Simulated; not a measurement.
Input:

Mg$_{3}$Sb$_{2}$ (A-La2O3 type, space group P-3m1)

```yaml
crystal:
  lattice:
    - [4.55082, 0.00000, 0.00000]
    - [-2.27541, 3.94112, 0.00000]
    - [0.00000, 0.00000, 7.18056]
  atoms:
    - { symbol: Sb, position: [0.33333, 0.66667, 0.22416] }
    - { symbol: Sb, position: [0.66667, 0.33333, 0.77584] }
    - { symbol: Mg, position: [0.00000, 0.00000, 0.00000] }
    - { symbol: Mg, position: [0.33333, 0.66667, 0.63261] }
    - { symbol: Mg, position: [0.66667, 0.33333, 0.36739] }
```

In this cell atom 1 (Sb, nearest neighbour Mg at 2.822 Å; its periodic images, 4.6 Å or more away, move with it) is moved by s along Cartesian [110], unit vector (0.707, 0.707, 0.000); all other atoms and the cell stay fixed.

The numbers are results of PBEsol (plane waves to 420 eV, PAW, scalar-relativistic), not measurements. k mesh 10×10×6 (Γ-centred), Fermi-Dirac smearing 0.05 eV. E stands for the smeared free energy. Mg3Sb2 was relaxed with its symmetry unable to fall. Spin-orbit coupling is left out, though Sb is heavy. ΔE is measured from the undisplaced structure.

The scan covers s from -0.560 to 0.560 Å in 11 points.

### Question
Is the energy the same for displacements of ±0.560 Å, and if not, which side lies higher?

### Answer
Not even: the negative side lies higher at ±0.560 Å. With its periodic images moving along, the atom's site symmetry in this cell is 3m..

### Question
What force acts on the atom along the line at s = -0.560 Å?

### Answer
4.00 eV/Å.

### Question
What is the force constant k = d²E/ds² of this move at s = 0?

### Answer
4.27 eV/Å².

(A displaced cell: forces are minus the slopes of the energy, force constants its curvatures, and phonons follow from these.)
